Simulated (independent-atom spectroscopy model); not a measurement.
**Rb₂IrF₆: photoelectron survey**

Material: Rb₂IrF₆, density 5.352 g/cm³ (from a cell in the Crystallography Open Database). Peak areas are calculated for a homogeneous solid (computed cross sections, dipole angular factors, TPP-2M paths, tabulated binding energies of the elements, no chemical shifts). The TPP-2M gap parameter is set to 0, which shortens the paths if the solid is an insulator. Listed are full shells bound by more than 14 eV, with kinetic energy above 150 eV and area above 1 % of the strongest (a doublet is listed only if both partners pass the cuts on binding and kinetic energy, and then whole if its stronger partner passes 1 %); Auger lines and the 2s levels of N, O and F are left out, and shallow levels are bands in real solids.

Input settings:

```yaml
task: "xps"
elements: ["Rb", "Ir", "F"]
counts: [2, 1, 6]
density: 5.352   # g/cm^3
photon_energy: 1486.7   # eV
source_analyser_angle: 54.7   # deg
valence_electrons: 53
tpp_gap_parameter: 0.0   # eV
```

Conditions: photon energy 1486.7 eV, 54.7° between source and analyser.

Peaks as binding energy (eV) (assignment, relative intensity): 15.3 (Rb 4p3/2, 4.9), 16.3 (Rb 4p1/2, 2.6), 30.5 (Rb 4s, 3.0), 48.0 (Ir 5p3/2, 5.8), 60.8 (Ir 4f7/2, 44.8), 63.0 (Ir 5p1/2, 2.5), 63.8 (Ir 4f5/2, 35.2), 95.2 (Ir 5s, 2.5), 112.0 (Rb 3d5/2, 28.2), 113.0 (Rb 3d3/2, 19.4), 239.1 (Rb 3p3/2, 42.4), 248.7 (Rb 3p1/2, 21.8), 296.3 (Ir 4d5/2, 55.2), 311.9 (Ir 4d3/2, 37.6), 326.7 (Rb 3s, 17.9), 495.8 (Ir 4p3/2, 25.0), 577.8 (Ir 4p1/2, 8.9), 685.4 (F 1s, 100.0), 691.1 (Ir 4s, 7.2).

Task: How do the shares of the listed intensity compare with the atomic fractions?

Result: Ir: 48.3 % of the intensity, 11.1 % of the atoms; Rb: 30.1 % of the intensity, 22.2 % of the atoms; F: 21.5 % of the intensity, 66.7 % of the atoms. Subshell cross sections and mean free paths differ from peak to peak.
